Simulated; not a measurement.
Relaxed-ion elastic tensor of BaF₂ (fluorite, Fm-3m) in GPa (Voigt order), plane-wave PAW PBEsol; density 5.04 g/cm³, 19.26 Å³ per atom.

```
      1     2     3     4     5     6
-  ----  ----  ----  ----  ----  ----
1  95.8  44.5  44.5   0.0   0.0   0.0
2  44.5  95.8  44.5   0.0   0.0   0.0
3  44.5  44.5  95.8   0.0   0.0   0.0
4   0.0   0.0   0.0  26.1   0.0   0.0
5   0.0   0.0   0.0   0.0  26.1   0.0
6   0.0   0.0   0.0   0.0   0.0  26.1
```

**Question.** Is the crystal mechanically stable?

**Answer.** Yes: the smallest eigenvalue of C is 26.1 GPa.

**Question.** Work out the Voigt, Reuss and Hill averages.

**Answer.** K_V = 61.6, K_R = 61.6, K_H = 61.6; G_V = 25.9, G_R = 25.9, G_H = 25.9 GPa.

**Question.** Give Young's modulus, Poisson's ratio, Pugh's ratio and the universal anisotropy index.

**Answer.** E = 9KG/(3K + G) = 68.2 GPa; ν = 0.32; K/G = 2.38 (ductile by the Pugh limit of 1.75); A_U = 5G_V/G_R + K_V/K_R − 6 = 0.00.

**Question.** Estimate the sound speeds and the Debye temperature.

**Answer.** v_l = √((K + 4G/3)/ρ) = 4370 m/s, v_t = √(G/ρ) = 2270 m/s, mean 2540 m/s; Θ = (h/k)(3n/4πV)^(1/3) v_m = 282 K.

**Question.** Give the Zener ratio and Young's modulus along [100], [110] and [111].

**Answer.** A = 2C44/(C11 − C12) = 1.02; 1/E = S11 − 2(S11 − S12 − S44/2)Γ with Γ = 0, 1/4, 1/3 gives 67.6, 68.3, 68.5 GPa.

**Question.** Solve the Christoffel equation for the three sound speeds along [100], [110], [111].

**Answer.** Eigenvalues of C_ijkl n_j n_l equal ρv². In km/s, slowest first: [100] 2.27, 2.27, 4.36; [110] 2.26, 2.27, 4.37; [111] 2.26, 2.26, 4.37.

Symmetry was held in the PBEsol relaxation. Scalar-relativistic: spin–orbit coupling is off unless named, which matters more the heavier the elements.

Potentials: the earlier of the program's two PAW sets. The files were generated under PBE; for other functionals the program regenerates the frozen cores, and for LDA and PBEsol the local potential too.
